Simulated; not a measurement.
One crystal and one scan (scan of one atom of the cell) at two levels, PBE (plane waves to 420 eV, PAW, scalar-relativistic) and r2SCAN (plane waves to 500 eV, PAW, scalar-relativistic), each from its own relaxed cell and on its own mesh.

The crystal is NbN (rock salt); one Nb atom of a 2-atom cell moves by s along Cartesian z, with its periodic images.

E stands for the smeared free energy. NbN is run without spin polarisation. NbN was relaxed with its symmetry unable to fall. The PAW data are the program's earlier set. This is a high-temperature form of NbN. With partly filled bands, energies and forces of such displacements shift with the k mesh and the smearing. Both scans cover s from -0.440 to 0.440 Å.

| quantity | run 1 | run 2 |
|---|---|---|
| Lattice constant a (Å) | 4.421 | 4.412 |
| Energy at s = 0.440 Å (meV/cell) | 1054 | 1077 |
| Force along the line at s = -0.440 Å (eV/Å) | 6.840 | 6.932 |
| Force constant k = d²E/ds² at s = 0 (finite differences) (eV/Å²) | 6.74 | 7.06 |
| Zone-centre optical wavenumber from k (cm⁻¹) | 388 | 397 |

Which run is which level?

Run 1 is PBE, run 2 is r2SCAN. PBE gives the higher value for: lattice constant a. PBE gives the lower value for: energy at s = 0.440 Å; force constant k = d²E/ds² at s = 0; zone-centre optical wavenumber from k. They agree on: force along the line at s = -0.440 Å (within 1.5 %). Both give the same symmetry of the curve: even: the same for both signs. Neither level is exact: the differences show how much the result hangs on the functional.

(For displaced atoms, the force is minus the slope of the energy, and its curvature is a force constant, which sets phonon frequencies.)
